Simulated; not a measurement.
Computed with an electronic-structure code (plane waves, PAW, 600 eV cutoff): PBEsol, scalar-relativistic, no spin polarisation, Γ-centred 6×6×4 mesh, 0.05 eV Gaussian smearing. The datasets are the program's generated set soft_2.

A crystal of composition XS, relaxed at this level of theory, gives this pattern between 10° and 80°.

Cu Kα1 powder pattern (kinematic, no thermal factors).
```tsv
2θ (°)	relative intensity
18.72	54
23.24	100
27.51	29
32.72	55
33.48	26
37.96	9
40.52	26
43.26	51
46.15	18
47.52	10
50.97	8
53.02	24
56.78	4
57.72	10
58.40	11
58.89	10
60.33	5
65.74	15
67.10	14
67.95	12
68.58	7
70.35	3
71.80	3
73.50	10
75.39	11
76.08	5
78.50	5
79.77	5
```

**Question.** Which lattice and cell does the pattern come from?

**Answer.** Hexagonal, space group P6_3/mmc (No. 194), a = 5.469 Å, b = 5.469 Å, c = 6.480 Å, α = 90.00°, β = 90.00°, γ = 120.00°. The line positions fix the lattice at most, not the space group, and lines under 1 % of the strongest aren't listed; this is the group of the computed cell.

The calculation on XS, where X is one element, gave:

```
Band gap                                              : 2.30 eV
Smallest direct gap                                   : 2.30 eV
Formation energy from the elements (0 K, uncorrected) : -1.85 eV/atom
Bulk modulus (Birch–Murnaghan)                        : 33 GPa
Pressure derivative B0′                               : 4.5
Shear modulus (Hill)                                  : 8.5 GPa
Young's modulus                                       : 24 GPa
Poisson's ratio                                       : 0.38
Elastically stable                                    : barely (least eigenvalue 2.2 GPa), so the shear moduli are uncertain
```

Sites: X on 2c, S on 2d.

**Question.** Which element is X?
A. Fr
B. Ra
C. Th
D. Ac

**Answer.** B. X is Ra, so the compound is RaS.

This is a trial structure: the heavier alkaline earths' oxides and chalcogenides take the rock-salt structure.

Semilocal functionals underestimate band gaps, commonly by a third or more. No spin–orbit coupling, a notable omission for heavy elements.

Wall time of the runs with 4 atoms in the input, where recorded: PBEsol fixed-volume relaxation (4 runs), 2.6 to 4 s each; PBEsol single point, 6.3 s; PBEsol elastic-constant run, 27 s. They ran on 4 threads of AMD EPYC 9R45 (Zen 5). Launch command: `dft run input.yaml --threads 4 --pin off --max-ram 4096MiB --backend cpu --events-out ev --progress --plain --runs-dir out`. Each time covers all that its run computed. The hosts were shared, and the program was a development build.
